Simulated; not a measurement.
Relaxed polymorphs of CeO$_{2}$. These are r2SCAN (plane waves to 500 eV, PAW, scalar-relativistic) values and carry that method's errors. One row is withheld; estimate it from its structure type, its coordination and the trend of the others.

| structure | coordination | E − E(first row) (eV/atom) | V (Å³/atom) | gap (eV, no SOC) |
|---|---|---|---|---|
| Fm-3m, cF12, fluorite type | Ce 8 (cubic), O 4 (tetrahedral) | 0.000 | 13.40 | 2.16 |
| P-31m, hP9, AFLOW prototype AB2_hP9_162_ad_k (as in V2N) | – | 0.295 | 15.43 | 1.60 |
| P4₂/mnm, tP6, rutile type | Ce 6, O 3 (trigonal planar) | 0.167 | 15.75 | 2.30 |
| P6₃/mmc, hP12, AFLOW prototype A2B_hP12_194_cg_f (C10, as in SiO2) | – | ? | ? | ? |
| P4/mmm, tP3 | – | 0.560 | 16.32 | 1.53 |
| P321, hP9 | – | 0.175 | 12.46 | 1.46 |
| I4/mmm, tI6 | – | 0.78 | 12.24 | 0.00 |
| P6₃mc, hP6 | – | 0.215 | 13.72 | 2.15 |

**Question.** Fill in the missing entries.

**Answer.** 
- P6₃/mmc, hP12, AFLOW prototype A2B_hP12_194_cg_f (C10, as in SiO2), E − E(first row) (eV/atom): 0.607
- P6₃/mmc, hP12, AFLOW prototype A2B_hP12_194_cg_f (C10, as in SiO2), V (Å³/atom): 38.45
- P6₃/mmc, hP12, AFLOW prototype A2B_hP12_194_cg_f (C10, as in SiO2), gap (eV, no SOC): 2.05

The withheld cell: P6₃/mmc (No. 194), hP12, AFLOW prototype A2B_hP12_194_cg_f (C10, as in SiO2); a = 6.8835 Å, b = 6.8835 Å, c = 11.2436 Å, α = 90.00°, β = 90.00°, γ = 120.00°; Ce 4f (0.667, 0.333, 0.063); O 2d (0.667, 0.333, 0.250); O 6g (0.500, 0.500, 0.500). Coordination numbers (neighbours up to the widest gap in distance over summed covalent radii, below 1.35; n+m marks a second, longer set; metal–metal contacts left out).

Probably no minimum, since a slightly shaken restart fell lower: P-31m, hP9, AFLOW prototype AB2_hP9_162_ad_k (as in V2N) (by 0.12 eV/atom, to P321); P4/mmm, tP3 (by 0.34 eV/atom, to P6₃mc). 2 runs with a doubtful electronic state, a coarser numerical grid, an end not at rest or a source that can't be used are left out. Each run could gain symmetry but not lose that of its start, so entries can be saddle points. From databases, or of a type measured for this composition: Fm-3m, cF12, fluorite type; the others are generated cells (placed on structure types, drawn at random, substituted or restacked) that were not matched to a known phase here. Energies are at zero temperature and pressure, without zero-point motion. No spin polarisation in the result. The d or f electrons are treated with no Hubbard U. The 4f state was not searched, so a lower electronic state may exist. Gaps of cells over 8 atoms come from the SCF mesh and high-symmetry points alone.
